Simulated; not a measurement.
SnO2 in space group P4_2/nmc (No. 137; Sn on 2a, O on 4d) under volume change, plane-wave PAW PBE, shape and atoms relaxed at each volume.

| V (Å³/atom) | E − E(relaxed) (meV/atom) | P (GPa) | gap on the k-mesh (eV) |
|---|---|---|---|
| 10.830 | 47.9 | 15.95 | 1.27 |
| 11.187 | 19.7 | 9.52 | 1.07 |
| 11.544 | 4.6 | 4.26 | 0.91 |
| 11.901 | 0.0 | 0.00 | 0.79 |
| 12.258 | 3.9 | -3.38 | 0.66 |
| 12.615 | 14.4 | -6.00 | 0.55 |
| 12.972 | 30.1 | -7.95 | 0.47 |

Q: What does a third-order Birch–Murnaghan fit give for V₀, B₀ and B′?

A: V₀ = 11.90 Å³/atom, B₀ = 124 GPa, B′ = 6.6.

Q: How does the gap respond to pressure near equilibrium?

A: dE_g/d ln V ≈ -4.3 eV, so dE_g/dP = −(dE_g/d ln V)/B₀ ≈ 35 meV/GPa (for the gap sampled on this mesh).

The cell is a constructed one: a structure type filled with these elements; neither database checked (COD, Materials Project) lists it. It is not the phase usual at ambient conditions (space group No. 136). Symmetry was held in the PBE relaxation; whether a distortion lowers the energy is not shown. Scalar-relativistic: spin–orbit coupling is off unless named, which matters more the heavier the elements.

Potentials: the later of the program's two PAW sets.
